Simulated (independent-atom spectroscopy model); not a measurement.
Model calculation of the angle-resolved photoelectron peak ratio of a uniform film on a substrate, with effective attenuation lengths from TPP-2M inelastic mean free paths (nominal band gaps) corrected for elastic scattering by the single-scattering albedo, Dirac-Hartree-Slater cross sections, magic-angle geometry in the dipole approximation. Angles are from the surface normal. Film Pd (11.26 g/cm³) on Si (2.33 g/cm³), photon energy 5414.7 eV, peaks Pd 2p3/2 (film) and Si 1s (substrate).

Attenuation lengths: 2.20 nm for the film peak in the film, 3.32 nm for the substrate peak in the film and 6.42 nm in the substrate.

Problem. The model is R = R∞·[1 − exp(−d/(L_f cos θ))]/exp(−d/(L_s cos θ)), with L_f and L_s the lengths of the film and substrate peaks in the film, and R∞ = 2.083 the ratio of the two bulk signals. How thick is the film?

```
emission angle (°)  film/substrate ratio
                 0                 0.371
                10                 0.377
                20                 0.395
                30                 0.430
                40                 0.489
                45                 0.531
                50                 0.587
                55                 0.662
```

Solution. d = 0.38 nm. At normal emission 1 − exp(−d/L_f) = 0.159 and exp(−d/L_s) = 0.892, which gives R ≈ 0.371.
